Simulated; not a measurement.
The slice is one period of a {100} plane through atoms; its size isn't given.

Computed with PBE (plane waves to 420 eV, PAW, scalar-relativistic). Inside the PAW spheres the values are not all-electron values, and peaks at nuclei hang on which shells count as valence.

```
|9999886644221111000000000011112244668899|
|8888775533221111000000000011112233557788|
|6666554433221111110000001111112233445566|
|4444333322221111111111111111112222333344|
|3322222222111111111111111111111122222222|
|1111111111111122222222222222111111111111|
|1111111111112222222222222222221111111111|
|0000001111112222222222222222221111110000|
|0000000011112222221111112222221111000000|
|0000000011112222221100112222221111000000|
|0000000011112222221111112222221111000000|
|0000001111112222222222222222221111110000|
|1111111111112222222222222222221111111111|
|1111111111111122222222222222111111111111|
|3322222222111111111111111111111122222222|
|4444333322221111111111111111112222333344|
|6666554433221111110000001111112233445566|
|8888775533221111000000000011112233557788|
|9999886644221111000000000011112244668899|
|9999886644331111000000000011113344668899|
```
Scale: ten equal steps from -0.76 (start of '0') to 1.53 (end of '9'), in the order '0123456789'. Values: log₁₀ of the valence density in e/Å³. The map has 20 points along u (two characters each, u = 0 at the left) and 20 along v (v = 0 in the bottom row). The scale is logarithmic, as a density can span decades between atoms and voids.

```
|xxx367642000246763xx|
|xxx577653212356775xx|
|x3567776543456777653|
|66778888766678888776|
|77778899888889988777|
|66678999987899998766|
|4456899975x579998654|
|22357897xxxxx7987532|
|00246885xxxxx5886420|
|0013687xxxxxxx786310|
|00246885xxxxx5886420|
|22357897xxxxx7987532|
|4456899975x579998654|
|66678999987899998766|
|77778899888889988777|
|66778888766678888776|
|x3567776543456777653|
|xxx577653212356775xx|
|xxx367642000246763xx|
|xxxx6764200024676xxx|
```
Scale: ten equal steps from 0.17 (start of '0') to 0.77 (end of '9'), in the order '0123456789'. Values: electron localisation function (ELF). The map has 20 points along u (one character each, u = 0 at the left) and 20 along v (v = 0 in the bottom row). Points within 0.5 Å of a nucleus are blanked (x), as the pseudised field means little there.

Q: Which relaxed crystal do these maps come from?
(A) PbTe (rock salt)
(B) KF (rock salt)
(C) hypothetical BAs (rock salt)
(D) NaCl (rock salt)

A: C, hypothetical BAs (rock salt). Atoms on the slice: As at (0.00, 0.00); B at (0.50, 0.50)

All were relaxed with their symmetry unable to fall. BAs was placed on the rocksalt prototype; in this space group it isn't among the measured cells at hand, so it is a hypothetical phase, unless it forms under other conditions; the measured ambient cells at hand have space group No. 216. Spin-orbit coupling is left out.
